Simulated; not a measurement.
How far is this SnTe from the hull?

These are results of an electronic-structure code, DFT PBE, scalar-relativistic, plane waves, PAW, not measurements. Settings: cutoff 420 eV, Γ-centred meshes spaced at most about 0.3 Å⁻¹, and about 0.25 Å⁻¹ or finer for metals (2π included), Gaussian smearing. No spin polarisation.

The zero of energy is the elements' standard structures at the same level; no fitted shifts are applied. The references include grey tin.

Temperature and zero-point effects are left out. These runs have no spin–orbit coupling, which can matter for Te. The reference form of Te is held partly by dispersion forces, which this level lacks.

The competitors are the elements and 3 reference phases of this chemical system (from databases or known types: Sn3Te, SnTe, SnTe3), relaxed at the same level; other known phases may be missing.

The candidate was reached from: random cell.

```
Sn Te
1.0
     3.31969    0.00000    0.00000
    -1.65984    2.87493    0.00000
     0.00000    0.00000    6.40727
Sn Te
1 1
Direct
  0.00000 0.00000 0.50000
  0.00000 0.00000 0.00000
```

Question: Is it stable, and against what?

Answer: Not the lowest form: another structure of the same formula lies lower. Its formation energy is 0.070 eV/atom. The lowest competing phase at this composition is this:

```csv
phase,space group,source,share of atoms,ΔE_f (eV/atom)
SnTe,Fm-3m (No. 225),Materials Project,1.0000,-0.288
```

The candidate lies 0.36 eV/atom above this phase. The candidate matches no cell in the subsets of the Crystallography Open Database and the Materials Project at hand. The margin is far too high for a likely synthesis.
